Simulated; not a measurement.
Polymorphs of TePt, each relaxed with plane-wave PAW r²SCAN:

A: R-3m, a = b = 3.9804 Å, c = 20.6226 Å, α = β = 90.00°, γ = 120.00°

B: Cmcm, a = 3.9827 Å, b = 10.7889 Å, c = 3.8893 Å, α = β = γ = 90.00°

C: NiAs type (P6_3/mmc), a = b = 4.2407 Å, c = 5.6241 Å, α = β = 90.00°, γ = 120.00°

D: CsCl type (Pm-3m), a = b = c = 3.428 Å, α = β = γ = 90.00°

E: Pmma, a = 3.588 Å, b = 3.523 Å, c = 7.802 Å, α = β = γ = 90.00°

### Question
Order them by energy per atom at 0 K (lowest first) at the level r²SCAN.

### Answer
A (+0 meV/atom), C (+197 meV/atom), B (+280 meV/atom), E (+308 meV/atom), D (+650 meV/atom)

Typed or built starts, not in the databases checked: B; D; E. Standing as an ambient phase not checked: A; C. Weakly bound layers, chains or molecules computed without a dispersion correction, so cells and soft constants are ill determined: A; E. All cells were relaxed under the symmetry of their starts (and spin orders); stability against distortions was not tested throughout. Rows with no word on spin ran without spin polarisation. Scalar-relativistic: spin–orbit coupling is off unless named, which matters more the heavier the elements.

Energies hold the estimated change up to a 700 eV cutoff; steps of a few meV lie near the error of the meshes.

Potentials: the later of the program's two PAW sets.
